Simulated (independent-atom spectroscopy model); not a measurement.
## X-ray reflectivity of MoS₂ / SiO₂ / Be / Rh / SiC

Model calculation of the specular X-ray reflectivity by Parratt recursion with Névot-Croce roughness and Henke factors; no beam divergence or background; θ is the grazing angle of incidence, not 2θ. Photon energy 6930.3 eV; layers from the top.

```
layer  density (g/cm³)  thickness (nm)  roughness of its top (nm)
 MoS₂             5.01            4.32                       0.89
 SiO₂             1.93            3.82                       0.47
   Be             1.84            12.6                       0.14
   Rh            11.98            3.81                       0.83
  SiC             3.21       substrate                       0.48
```

```
θ (°)  log₁₀ R
  0.1    -0.02
 0.15    -0.03
  0.2    -0.05
 0.25    -0.09
  0.3    -0.45
 0.35    -0.16
  0.4    -0.26
 0.45    -0.73
  0.5    -0.88
 0.55    -0.57
  0.6    -0.66
 0.65    -1.09
  0.7    -1.52
 0.75    -1.21
  0.8    -1.18
 0.85    -1.46
  0.9    -1.99
 0.95    -2.06
    1    -1.93
 1.05    -2.06
  1.1    -2.44
 1.15    -2.84
  1.2    -3.01
 1.25    -3.23
  1.3    -3.49
 1.35    -3.55
  1.4    -3.83
 1.45    -5.44
  1.5    -4.00
 1.55    -3.59
  1.6    -3.71
 1.65    -4.47
  1.7    -4.25
 1.75    -3.68
  1.8    -3.60
 1.85    -3.85
  1.9    -4.31
 1.95    -4.20
    2    -3.96
 2.05    -3.98
```

The reflectivity stays below one half from 0.45° on. Away from its ends the grid shows 7 minima deeper than 0.02 in log₁₀ R, and log₁₀ R is -4.0 at 2.05°.
